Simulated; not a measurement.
## LuTl$_{3}$: stiffness from a series of strains

```xyz
4
Lattice="4.6530 0.0000 0.0000 0.0000 4.6530 0.0000 0.0000 0.0000 4.6530" Properties=species:S:1:pos:R:3 pbc="T T T"
Lu    0.0000    0.0000    0.0000
Tl    0.0000    2.3265    2.3265
Tl    2.3265    0.0000    2.3265
Tl    2.3265    2.3265    0.0000
```

Atoms are numbered in the order listed.

The cell is COD entry 1538927, as deposited and not checked against the literature; nothing was relaxed.

No spin–orbit coupling, which matters for the heavy atoms here.

Level of theory: DFT, PBEsol, all-electron LAPW, scalar-relativistic.

Sampling and basis: a Γ-centred 7×7×7 k mesh, Fermi–Dirac smearing of 0.08 eV, basis error target 1 meV/atom, no spin polarisation.

The strain is applied along the Cartesian axes of the cell as listed (γ is the engineering shear, twice εxy = εyz = εzx). Fractional coordinates are held (clamped ions).

σ is the change of stress from the unstrained cell, whose pressure is -0.31 GPa (positive in compression); in σ tension is positive, so slopes are stress–strain coefficients at that pressure. In a metal the k mesh adds noise.

Only quantities that a quadratic follows smoothly over the whole series are listed; rougher ones are left out.

| γ | σxy (GPa) |
| --- | --- |
| -0.0200 | -0.39 |
| -0.0100 | -0.20 |
| 0.0000 | 0.00 |
| 0.0200 | 0.39 |

Question: Fit the series and read off the stiffness at zero strain.

Answer: Least-squares fits y = p0 + p1 x + p2 x² to the rows give σxy (GPa): p1 = 19.5, p2 = 4.5. So C44 (clamped ions) = 20 GPa.

Question: One run, at γ = 0.0100, is withheld. Predict its row.

Answer: The fits give 0.19; the run gave 0.20.

Timing: 5 timed runs behind this (inputs of 4 atoms) took 2.4 to 3.1 min of wall time each (median 2.6 min), on one thread of Arm Neoverse N1 or Arm Neoverse V1. Launch command: `dft run input.yaml --threads 1 --pin off --max-ram 4096MiB --backend cpu --events-out ev --progress --plain --runs-dir out`. The hosts were shared, so the times are rough. The program was a development build.
